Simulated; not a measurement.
The relaxed structure here is a generated cell of Y2Si: the first start was made by placing the elements on the sites of a structure type, and the end was not matched to a known phase here, so it may be hypothetical.

A relaxed structure of Y2Si. Space group P-31m (No. 162), AFLOW prototype AB2_hP9_162_ad_k (as in V2N). These are r2SCAN (plane waves to 500 eV, PAW, scalar-relativistic) values and carry that method's errors.

Space group P-31m (No. 162); a = 6.908 Å, b = 6.908 Å, c = 6.629 Å, α = 90.00°, β = 90.00°, γ = 120.00°

| atom | site | symmetry | x | y | z |
|---|---|---|---|---|---|
| Y | 6k | ..m | 0.3376 | 0.3376 | 0.2495 |
| Si | 1a | -3.m | 0.0000 | 0.0000 | 0.0000 |
| Si | 2d | 3.2 | 0.3333 | 0.6667 | 0.5000 |

```json
{
  "volume_per_atom": "30.44 Å³",
  "density": "3.74 g/cm³",
  "band_gap": "no gap (metallic)",
  "Density of states at the Fermi level": "about 1.2 states/eV/atom (0.05 eV Fermi–Dirac broadening, 8×8×7 k-mesh)",
  "shortest_distances": "Si–Y 2.83 Å",
  "k-mesh": "8×8×7"
}
```

Band energies at high-symmetry points (eV from the Fermi level; labels of this space group; no spin-orbit coupling), from −5 eV up to 1.8 eV:

| point | energies |
|---|---|
| Γ | -3.25 -2.41 -2.41 -2.08 -2.08 -1.57 -1.45 -1.45 -1.37 -1.26 -0.24 -0.15 0.14 0.14 1.27 1.27 1.39 |
| M | -3.25 -2.75 -2.67 -2.30 -2.18 -1.53 -1.18 -0.90 -0.88 -0.69 -0.35 -0.34 -0.27 0.23 0.32 0.87 1.03 1.12 |
| K | -3.06 -2.94 -2.94 -1.92 -1.92 -1.85 -1.11 -1.11 -0.67 -0.50 -0.50 -0.40 -0.01 0.00 0.00 0.71 1.21 1.21 |
| A | -3.14 -2.81 -2.81 -2.38 -1.59 -1.56 -1.56 -1.46 -1.46 0.00 0.12 0.12 0.37 0.59 0.91 1.07 1.07 1.34 1.34 1.52 |
| L | -3.21 -2.94 -2.77 -2.12 -1.98 -1.60 -1.60 -1.39 -0.93 -0.48 -0.06 0.22 0.26 0.42 0.46 0.58 1.27 1.67 1.76 |
| H | -3.17 -2.93 -2.93 -1.89 -1.89 -1.79 -1.58 -1.58 -0.60 -0.17 -0.13 -0.13 -0.03 0.41 0.41 0.67 1.38 1.38 |
| H2 | -3.17 -2.93 -2.93 -1.89 -1.89 -1.79 -1.58 -1.58 -0.60 -0.17 -0.13 -0.13 -0.03 0.41 0.41 0.67 1.38 1.38 |

No spin polarisation in the result.

The run could not lose the symmetry of its start, so the end can be a saddle point.
